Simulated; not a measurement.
One crystal and one scan (energy against volume) at two levels, PBE (plane waves to 420 eV, PAW, scalar-relativistic) and PBEsol (plane waves to 420 eV, PAW, scalar-relativistic), each from its own relaxed cell and on its own mesh. The cell shown is that of PBE.

hypothetical Cu (diamond)

```
CELL_PARAMETERS angstrom
      0.00000     2.67570     2.67570
      2.67570     0.00000     2.67570
      2.67570     2.67570     0.00000
ATOMIC_POSITIONS crystal
  Cu 0.25000 0.25000 0.25000
  Cu 0.00000 0.00000 0.00000
```

E(V) scan at fixed shape, V₀ the volume above. Symmetry pins the atoms to their sites.

The energy includes the smearing's −TS. Cu is run without spin polarisation. Cu was placed on the diamond prototype; in this space group it isn't among the measured cells at hand, so it is a hypothetical phase, unless it forms under other conditions; the measured ambient cells at hand have space group No. 225. Cu was relaxed with its symmetry unable to fall. Percentages come from the unrounded values. Both scans cover V/V₀ from 0.840 to 1.160.

```tsv
quantity	PBE	PBEsol	PBE − PBEsol
Lattice constant a (Å)	5.351	5.231	+0.120 (+2.3 %)
Pressure at the smallest volume (GPa)	14.7	18.3	-3.6 (-19 %)
Energy cost of the largest compression (meV/atom)	119	137	-18 (-14 %)
Energy cost of the largest expansion (meV/atom)	62	72	-10 (-15 %)
Bulk modulus B₀ (third-order Birch-Murnaghan fit) (GPa)	54.4	67.8	-13.4 (-20 %)
Pressure derivative B₀′ (fit)	5.1	5.0	+0.1 (+2 %)
Pressure for 5 % compression (fit) (GPa)	3.2	4.0	-0.8 (-20 %)
```

PBE gives the higher value for: lattice constant a. PBE gives the lower value for: pressure at the smallest volume; energy cost of the largest compression; energy cost of the largest expansion; bulk modulus B₀; pressure for 5 % compression.

ΔE (meV/atom), each from the relaxed starting cell of its own level:

| V/V₀ | PBE | PBEsol |
|---|---|---|
| 0.840 | 119 | 137 |
| 0.867 | 77 | 90 |
| 0.893 | 47 | 54 |
| 0.920 | 25 | 29 |
| 0.947 | 10 | 12 |
| 0.973 | 2 | 3 |
| 1.000 | 0 | 0 |
| 1.027 | 2 | 3 |
| 1.053 | 8 | 10 |
| 1.080 | 18 | 21 |
| 1.107 | 30 | 35 |
| 1.133 | 45 | 52 |
| 1.160 | 62 | 72 |

(Under strain, the slope of the energy per volume gives the stress and its curvature an elastic modulus.)
